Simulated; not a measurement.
**Ta₂In under compression: one row to predict**

The cell was found from a structure generator's guess, not taken from experiment.

All numbers below come from DFT PBE, scalar-relativistic, plane waves, PAW. Settings of the last relaxation (3-atom cell): 420 eV, 14×14×14 k points, Gaussian smearing of 0.10 eV, no spin polarisation.

```yaml
crystal:
  lattice:
    - [-1.75598, 1.75598, 4.73697]
    - [1.75598, -1.75598, 4.73697]
    - [1.75598, 1.75598, -4.73697]
  atoms:
    - { symbol: Ta, position: [0.31973, 0.31973, 0.00000] }
    - { symbol: Ta, position: [0.68027, 0.68027, 0.00000] }
    - { symbol: In, position: [0.00000, 0.00000, 0.00000] }
```

The cell was set to several volumes, with shape and atoms relaxed at each where symmetry leaves them free. Pressure is positive in compression, and energies count from the lowest row. No row has a gap on its mesh.

```
row  V (Å³/atom)  P (GPa)  ΔE (meV/atom)
  1       17.138    24.61          158.7
  2       17.722        ?              ?
  3       18.307    10.14           34.8
  4       18.891     4.60            8.2
  5       19.475     0.00            0.0
  6       20.059    -3.89            7.2
  7       20.644    -7.03           27.2
  8       21.423   -10.44           69.9
```

Question: Find B = −V·ΔP/ΔV from rows 4 and 6 and from rows 1 and 3, and from the two its slope B′ and its value B0 at zero pressure.

Answer: Rows 4 and 6 give −(18.891 + 20.059)/2 × (-3.89 − (4.60))/(20.059 − 18.891) = 141.6 GPa at a mean pressure of 0.35 GPa. Rows 1 and 3 give −(17.138 + 18.307)/2 × (10.14 − (24.61))/(18.307 − 17.138) = 219.4 GPa at a mean pressure of 17.38 GPa. So B′ = (219.4 − 141.6)/(17.38 − (0.35)) = 4.57 and B0 = 141.6 − 4.57 × (0.35) = 140.0 GPa. A third-order Birch–Murnaghan fit to all the energies gives B0 = 139.7 GPa and B′ = 5.1.

Question: Estimate the pressure and energy of row 2.

Answer: From row 5, V0 = 19.475 × (1 + (0.00)/140.0) = 19.475 Å³/atom. Murnaghan's form P = (B0/B′)·[(V0/V)^B′ − 1] gives (140.0/4.57) × [(19.475/17.722)^4.57 − 1] = 16.51 GPa; the computed pressure is 16.76 GPa, so the estimate is off by -0.25 GPa. The work of compression from row 3, with the mean of the two pressures, gives ΔE = 34.8 + (16.51 + 10.14)/2 × (18.307 − 17.722)/160.2 × 1000 = 83.5 meV/atom (1 eV/Å³ = 160.2 GPa); the computed value is 83.5 meV/atom.

These runs have no spin–orbit coupling, which can matter for Ta. All volumes keep the k mesh of the relaxed cell. A later test with randomly moved atoms came back to the same energy, though modes that don't fit the test's cell weren't probed.

Wall-clock times with 3 atoms in the input, where recorded: PBE cell relaxation (2 runs), 30 s to 1.8 min each; PBE fixed-volume relaxation (7 runs), 75 s to 2.2 min each. They ran on one thread of Arm Neoverse V1. Launch command: `dft run input.yaml --threads 1 --pin off --max-ram 2560MiB --backend cpu --events-out ev --progress --plain --runs-dir out`. This isn't a like-for-like benchmark. The hosts were shared, so the times are rough. The program was a development build.
